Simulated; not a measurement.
A starting guess for PbSe:

```
CELL_PARAMETERS angstrom
      4.07327     0.00000     0.00000
     -2.03663     3.52755     0.00000
      0.00000     0.00000     3.97531
ATOMIC_POSITIONS crystal
  Pb 0.00000 0.00000 0.00000
  Se 0.66667 0.33333 0.50000
```

What pressure does the unnamed program at the r²SCAN level (PAW) find here?

1.4 GPa.

Cell and atoms are relaxed under the start's symmetry. What changes?

The volume grows by 3.5 % and the energy changes by -9 meV/atom; space group P-6m2. Structure at the end of this first relaxation, on a coarse k-mesh:
```
CELL_PARAMETERS angstrom
      4.17162     0.00000     0.00000
     -2.08581     3.61273     0.00000
      0.00000     0.00000     3.92201
ATOMIC_POSITIONS crystal
  Pb 0.00000 0.00000 0.00000
  Se 0.66667 0.33333 0.50000
```

The cell is a constructed one: a structure type filled with these elements; neither database checked (COD, Materials Project) lists it. It is not the phase usual at ambient conditions (space group No. 225). The r²SCAN relaxation kept the symmetry of its start; whether a distortion lowers the energy is not shown. Scalar-relativistic: spin–orbit coupling is off unless named, which matters more the heavier the elements.

Potentials: the later of the program's two PAW sets.
